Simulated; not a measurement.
Li$_{3}$Sb in space group P6_3/mmc (No. 194; Li on 4f, Li on 2b, Sb on 2c) under volume change, plane-wave PAW HSE06, shape and atoms relaxed at each volume.

```json
[
 {"V (Å³/atom)": "17.721", "E − E(relaxed) (meV/atom)": "17.1", "P (GPa)": "3.38"},
 {"V (Å³/atom)": "18.306", "E − E(relaxed) (meV/atom)": "7.2", "P (GPa)": "2.08"},
 {"V (Å³/atom)": "18.890", "E − E(relaxed) (meV/atom)": "1.7", "P (GPa)": "0.96"},
 {"V (Å³/atom)": "19.474", "E − E(relaxed) (meV/atom)": "0.0", "P (GPa)": "-0.01"},
 {"V (Å³/atom)": "20.058", "E − E(relaxed) (meV/atom)": "1.6", "P (GPa)": "-0.85"},
 {"V (Å³/atom)": "20.643", "E − E(relaxed) (meV/atom)": "6.1", "P (GPa)": "-1.58"},
 {"V (Å³/atom)": "21.227", "E − E(relaxed) (meV/atom)": "13.1", "P (GPa)": "-2.22"}
]
```

Problem. What does a third-order Birch–Murnaghan fit give for V₀, B₀ and B′?

Solution. V₀ = 19.47 Å³/atom, B₀ = 30.2 GPa, B′ = 3.7.

The workflow started from a Materials Project entry (that database holds measured and hypothetical structures alike); the Crystallography Open Database files this formula in space group No. 194, but the cells were not matched. Its standing as an ambient phase is unchecked. Symmetry was held in the HSE06 relaxation; its stability against distortions is not shown here. Scalar-relativistic: spin–orbit coupling is off unless named, which matters more the heavier the elements.

Potentials: the later of the program's two PAW sets.
